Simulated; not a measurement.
Zr₂Si:
```cif
data_Si2Zr4
_chemical_formula_sum 'Zr4 Si2'
_space_group_name_H-M_alt 'P 1'
_space_group_IT_number 1
_cell_length_a 5.38446
_cell_length_b 5.38446
_cell_length_c 5.38446
_cell_angle_alpha 103.991
_cell_angle_beta 103.991
_cell_angle_gamma 121.095
loop_
_space_group_symop_operation_xyz
  'x, y, z'
loop_
_atom_site_label
_atom_site_type_symbol
_atom_site_fract_x
_atom_site_fract_y
_atom_site_fract_z
_atom_site_occupancy
Zr1 Zr 0.65758 0.15758 0.81516 1
Zr2 Zr 0.34242 0.84242 0.18484 1
Zr3 Zr 0.15758 0.34242 0.50000 1
Zr4 Zr 0.84242 0.65758 0.50000 1
Si1 Si 0.25000 0.25000 0.00000 1
Si2 Si 0.75000 0.75000 0.00000 1
```

Relaxed with r²SCAN.

Problem. Tabulate the valence density and the electron localisation function along the shortest Zr–Si contact (2.83 Å), r²SCAN (plane waves, PAW).

Solution. 

```tsv
distance from Zr (Å)	density (e/Å³)	ELF
0.28	3.88	0.39
0.42	4.10	0.70
0.57	3.38	0.81
0.71	2.21	0.79
0.85	1.20	0.63
0.99	0.60	0.33
1.13	0.34	0.15
1.27	0.26	0.15
1.41	0.25	0.29
1.56	0.28	0.52
1.70	0.32	0.67
1.84	0.37	0.72
1.98	0.41	0.70
2.12	0.40	0.59
2.26	0.32	0.40
2.40	0.21	0.26
2.55	0.11	0.27
```

The density is the valence pseudo-density with augmentation charge, so density and ELF within about 1 Å of a nucleus are not all-electron values.

Space group I4/mcm. The workflow started from a Materials Project entry (that database holds measured and hypothetical structures alike); the Crystallography Open Database files this formula in space group No. 140, but the cells were not matched. Its standing as an ambient phase is unchecked. Symmetry was held in the r²SCAN relaxation; whether a distortion lowers the energy is not shown. The run is not spin-polarised.

Potentials: the later of the program's two PAW sets.
